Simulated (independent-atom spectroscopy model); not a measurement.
# X-ray reflectivity of WO₃ / SrTiO₃

Simulated: specular X-ray reflectivity by Parratt recursion with Névot-Croce roughness and Henke factors; no beam divergence or background; θ is the grazing angle of incidence, not 2θ. Photon energy 17479.3 eV; layers from the top.

```
 layer  density (g/cm³)  thickness (nm)  roughness of its top (nm)
   WO₃             6.39            3.02                       0.48
SrTiO₃             5.12       substrate                       0.32
```

| θ (°) | log₁₀ R |
| --- | --- |
| 0.1 | -0.05 |
| 0.15 | -0.53 |
| 0.2 | -1.40 |
| 0.25 | -1.86 |
| 0.3 | -2.21 |
| 0.35 | -2.51 |
| 0.4 | -2.79 |
| 0.45 | -3.07 |
| 0.5 | -3.36 |
| 0.55 | -3.65 |
| 0.6 | -3.93 |
| 0.65 | -4.21 |
| 0.7 | -4.45 |
| 0.75 | -4.62 |
| 0.8 | -4.75 |
| 0.85 | -4.84 |
| 0.9 | -4.94 |
| 0.95 | -5.05 |
| 1 | -5.18 |
| 1.05 | -5.35 |
| 1.1 | -5.55 |
| 1.15 | -5.78 |
| 1.2 | -6.06 |
| 1.25 | -6.39 |
| 1.3 | -6.78 |
| 1.35 | -7.16 |
| 1.4 | -7.38 |
| 1.45 | -7.37 |
| 1.5 | -7.32 |
| 1.55 | -7.30 |
| 1.6 | -7.35 |
| 1.65 | -7.44 |
| 1.7 | -7.59 |
| 1.75 | -7.78 |
| 1.8 | -8.02 |
| 1.85 | -8.32 |
| 1.9 | -8.69 |

The reflectivity stays below one half from 0.15° on. Away from its ends the grid shows 1 minimum deeper than 0.02 in log₁₀ R, and log₁₀ R is -8.7 at 1.9°.
